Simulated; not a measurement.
Q: Monolayer YGe2N4 (MA2Z4 (octahedral core, outer Z over the far inner Z)-type, P-3m1 in the vacuum cell, 7 atoms) is relaxed with the unnamed program at the PBE level (PAW). What in-plane lattice and thickness result?

A: a = 3.232 Å; 7.56 Å between the outermost nuclei.

Electronic character: metallic. Work function: 6.76 eV. Magnetic order: ferromagnetic. Net moment: 0.11 μB per atom.

The layer was typed in or built on a layer type; whether it exists free-standing was not checked. The cell was relaxed with PBE under the symmetry of its start; whether a distortion lowers the energy is not shown. Magnetic state: ferromagnetic, the only order run, not a proven ground state. The moment sits mainly on the two inner nitrogen atoms (about 0.36 μB each), with almost none on yttrium; an antiparallel alignment of the two nitrogen layers is not shown. No Hubbard U is applied.

Potentials: the later of the program's two PAW sets.
